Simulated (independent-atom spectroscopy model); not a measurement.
Simulated primary fluorescence of a thick homogeneous sample (Sherman equation, xraylib cascade cross sections); no secondary enhancement or detector response. Only a fixed set of main lines is modelled (Kα, Kβ; from Sc Lℓ, Lη, Lα, Lβ1-4,6,15, Lγ1-3; from Gd Mα and Mβ, which are rough), and Siegbahn partners within 80 eV are merged at their weighted mean. Lines under 1 keV or 0.3 % are left out. Conditions: 12 keV photons, incidence 60°, take-off 40° from the surface.

Q: Every element of the compound shows at least one peak. Which elements are present, and in what ratio?

| energy (keV) | relative intensity |
| --- | --- |
| 2.503 | 0.42 |
| 2.838 | 15.0 |
| 2.990 | 6.6 |
| 3.062 | 2.8 |
| 3.172 | 1.6 |
| 5.895 | 100.0 |
| 6.490 | 16.6 |

A: Mn₃Pd₅. Assignments: 2.503 Pd Lℓ, 2.838 Pd Lα1,2, 2.990 Pd Lβ1, 3.062 Pd Lβ3,4, 3.172 Pd Lβ2,15, 5.895 Mn Kα1,2, 6.490 Mn Kβ1,3. In a thick sample the intensity ratios also depend on absorption in the matrix, so the composition follows only by matching a full calculation.
